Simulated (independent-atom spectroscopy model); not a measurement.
**MgZn₅N₄: photoelectron survey**

Material: MgZn₅N₄, density 5.555 g/cm³ (from a DFT-relaxed cell). Simulated survey. Each area is atoms × Dirac-Hartree-Slater cross section × dipole angular factor (unpolarised light) × TPP-2M mean free path, with flat transmission and tabulated elemental binding energies, so there are no chemical shifts. The TPP-2M gap parameter is set to 0, which shortens the paths if the solid is an insulator. At this photon energy non-dipole terms are ignored and TPP-2M is extrapolated. Listed are full shells bound by more than 14 eV, with kinetic energy above 150 eV and area above 1 % of the strongest (a doublet is listed only if both partners pass the cuts on binding and kinetic energy, and then whole if its stronger partner passes 1 %); Auger lines and the 2s levels of N, O and F are left out, and shallow levels are bands in real solids.

Conditions: photon energy 5414.7 eV, 60° between source and analyser.

```
binding energy (eV)  assignment  relative intensity
               88.6    Zn 3p3/2                12.5
               91.4    Zn 3p1/2                 6.7
              139.8       Zn 3s                17.8
              401.6        N 1s                 7.3
             1021.8    Zn 2p3/2                86.9
             1044.9    Zn 2p1/2                46.5
             1196.2       Zn 2s               100.0
             1303.0       Mg 1s                13.7
```
